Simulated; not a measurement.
Clean, relaxed (100) surface of Li, space group Fm-3m (No. 225) (top face towards +c; atoms held fixed, by place in the list: 1, 2):

```xyz
4
Lattice="3.0534 0.0000 0.0000 0.0000 3.0534 0.0000 0.0000 0.0000 23.4772" Properties=species:S:1:pos:R:3 pbc="T T T"
Li    1.5267    1.5267    8.5000
Li    0.0000    0.0000   10.6591
Li    1.5267    1.5267   12.9040
Li    0.0000    0.0000   15.0690
```

Level of theory: DFT PBEsol, scalar-relativistic, plane waves, PAW. Plane waves to 420 eV, a k mesh through Γ of 9×9×1 on the computed 4-atom cell and Gaussian smearing (0.10 eV); no spin polarisation. A dipole correction removes the field between periodic images along c.

E_ads counts from the clean slab and the free adsorbate (spin-polarised where it has unpaired electrons); negative means bound. Heights count from the highest slab atom after relaxation. Δp counts per cell along +c. With the adsorbate the cell is lengthened along c to keep the vacuum.

An adsorbate (one adsorbate per 9.3 Å²) relaxed from the hollow (over Li) at (0.50, 0.50) site binds with -5.16 eV, its anchoring atom -0.02 Å over the highest slab atom; the slab's dipole changes by -0.023 e·Å and the work function by +0.37 eV.

Q: Which adsorbate is it? It is a molecule or fragment of 2 atoms.

A: CH. The answer isn't unique; the calculation gave this one.

Each end is the local minimum or symmetric point that its start leads to. This isn't the usual crystal structure of Li. The slab is only 6.5 Å thick, so the energies aren't converged with thickness.

For at least one of the starts the bottom face's work function also shifts by over 0.1 eV: the slab is too thin to screen the adsorbate, so the work functions aren't converged with thickness.

The adsorbed runs have no spin polarisation, so weakly bound open-shell ends lie too high.

Wall time of the runs, where recorded: PBEsol cell relaxation, 2.4 s on 2 threads of Arm Neoverse V2; PBEsol relaxation (5 runs, 2 to 6 atoms), 8 s to 2.2 min each on one thread (processor not recorded). This isn't a like-for-like benchmark. Some hosts were shared, so the times are rough. The program was a development build.
